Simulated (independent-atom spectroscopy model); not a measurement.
Calculated thin-foil intensities (RBEB ionisation, xraylib yields and rates) for an ideal detector. Only a fixed set of main lines is modelled (Kα, Kβ; from Sc Lℓ, Lη, Lα, Lβ1-4,6,15, Lγ1-3; from Gd Mα and Mβ, which are rough), and Siegbahn partners within 80 eV are merged at their weighted mean. Lines under 0.5 % are left out. Conditions: 200 keV beam, spectrum up to 10 keV.

Problem. Which composition gives this spectrum?

| energy (keV) | relative intensity |
| --- | --- |
| 0.811 | 2.2 |
| 0.831 | 0.51 |
| 0.929 | 34.9 |
| 0.949 | 9.0 |
| 1.022 | 1.8 |
| 1.487 | 100.0 |
| 1.554 | 1.3 |
| 1.686 | 2.1 |
| 1.762 | 0.79 |
| 1.922 | 54.5 |
| 1.996 | 23.2 |
| 2.068 | 3.5 |
| 8.041 | 33.3 |
| 8.905 | 4.5 |

In this model the signal per atom, relative to the largest, is 0.962 for the peak at 0.929, 0.787 for the peak at 1.487, 1.00 for the peak at 1.922.

A. YAl₆Cu₆
B. YAlCu
C. Y₃Al₇Cu₂
D. YAl₈Cu₄

Solution. C. Assignments: 0.811 Cu Lℓ, 0.831 Cu Lη, 0.929 Cu Lα1,2, 0.949 Cu Lβ1, 1.022 Cu Lβ3,4, 1.487 Al Kα1,2, 1.554 Al Kβ1,3, 1.686 Y Lℓ, 1.762 Y Lη, 1.922 Y Lα1,2, 1.996 Y Lβ1, 2.068 Y Lβ3,4, 8.041 Cu Kα1,2, 8.905 Cu Kβ1,3. Intensity over signal per atom gives Cu 34.9/0.962 ≈ 36, Al 100.0/0.787 ≈ 130, Y 54.5/1.00 ≈ 54, in the ratio 2 : 7 : 3.
